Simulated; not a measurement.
SrO in space group P6_3/mmc (No. 194; Sr on 2d, O on 2c) at seven volumes, DFT-LDA with PAW potentials, shape and atoms relaxed at each. One row is withheld.

```
V (Å³/atom)  P (GPa)  gap on the k-mesh (eV)
-----------  -------  ----------------------
17.457          9.66                    2.92
18.033          5.91                    2.84
18.608          2.72                    2.74
19.184          0.01                    2.64
19.759         -2.30                    2.54
20.335         -4.26                    2.45
20.910             ?                       ?
```

Task: Fit the shown pressures and predict the withheld one.

Result: Third-order Birch–Murnaghan: P = (3/2)B₀(x^(7/2) − x^(5/2))[1 + (3/4)(B′ − 4)(x − 1)] with x = (V₀/V)^(2/3). Least squares on the six rows gives V₀ = 19.186 Å³/atom, B₀ = 83.20 GPa, B′ = 4.36. At V = 20.910, x = 0.9442 and P = -5.94 GPa. The run itself gave -5.92 GPa.

Task: Do the same for the gap.

Result: A parabola in y = ln(V/V₀) gives E_g = 2.64 + (-3.2)y + (-3)y² eV; at y = 0.0860 that is 2.35 eV. The run gave 2.36 eV.

The workflow started from a Materials Project entry (that database holds measured and hypothetical structures alike); the Crystallography Open Database copy checked does not list it. It is not the phase usual at ambient conditions (space group No. 225). The LDA relaxation kept the symmetry of its start; its stability against distortions is not shown here. Spin–orbit coupling is left out wherever it is not named.

Potentials: the later of the program's two PAW sets.
